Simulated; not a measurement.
CaO:
```cif
data_Ca4O4
_chemical_formula_sum 'Ca4 O4'
_space_group_name_H-M_alt 'F-43m'
_space_group_IT_number 216
_space_group_name_Hall 'F -4 2 3'
_cell_length_a 5.17930
_cell_length_b 5.17930
_cell_length_c 5.17930
_cell_angle_alpha 90.000
_cell_angle_beta 90.000
_cell_angle_gamma 90.000
loop_
_atom_site_label
_atom_site_type_symbol
_atom_site_symmetry_multiplicity
_atom_site_Wyckoff_symbol
_atom_site_fract_x
_atom_site_fract_y
_atom_site_fract_z
_atom_site_occupancy
Ca1 Ca 4 a 0.00000 0.00000 0.00000 1
O1 O 4 d 0.75000 0.75000 0.75000 1
```
(The calculation used a cell of 2 atoms; values per cell refer to that cell.)

Relaxed with PBEsol.

Q: Give the optical modes at the zone centre with their infrared activity from DFPT, PBEsol in a plane-wave PAW code.

A: Transverse frequencies, without the LO–TO term; a row sums one degenerate level.

```csv
ω (cm⁻¹),degeneracy,IR ((D/Å)²/amu),activity,symmetry
381,3,26.47,IR,T2
```

Q: How high does the top mode go among those that the LO–TO term moves?

A: 555 cm⁻¹ for q along x.

The start of the workflow was typed in or built on a structure type; neither database checked (COD, Materials Project) lists it. It is not the phase usual at ambient conditions (space group No. 225). Symmetry was held in the PBEsol relaxation; phonons on a q-mesh show no instability.

Potentials: the earlier of the program's two PAW sets. The files were generated under PBE; for other functionals the program regenerates the frozen cores, and for LDA and PBEsol the local potential too.
